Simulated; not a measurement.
Hypothetical carbon clathrate (empty type-II framework, not diamond) in space group Fd-3m (No. 227; C on 8b, C on 32e, C on 96g) under volume change, plane-wave PAW r²SCAN, shape and atoms relaxed at each volume.

| V (Å³/atom) | E − E(relaxed) (meV/atom) | P (GPa) | gap on the k-mesh (eV) |
|---|---|---|---|
| 5.941 | 73.7 | 43.25 | 3.88 |
| 6.137 | 31.2 | 26.75 | 3.92 |
| 6.333 | 7.4 | 12.43 | 3.95 |
| 6.529 | 0.0 | -0.01 | 3.98 |
| 6.725 | 6.8 | -10.82 | 4.01 |
| 6.920 | 25.9 | -20.20 | 4.03 |
| 7.116 | 55.7 | -28.34 | 4.05 |

What does a third-order Birch–Murnaghan fit give for V₀, B₀ and B′?

V₀ = 6.53 Å³/atom, B₀ = 386 GPa, B′ = 3.7.

How does the gap respond to pressure near equilibrium?

dE_g/d ln V ≈ 0.9 eV, so dE_g/dP = −(dE_g/d ln V)/B₀ ≈ -2.4 meV/GPa (for the gap sampled on this mesh).

The start of the workflow was typed in or built on a structure type. Its sites are those of the type-II clathrate framework without guests, not those of diamond, the usual carbon phase in this space group. Symmetry was held in the r²SCAN relaxation; its stability against distortions is not shown here.

Potentials: the later of the program's two PAW sets.
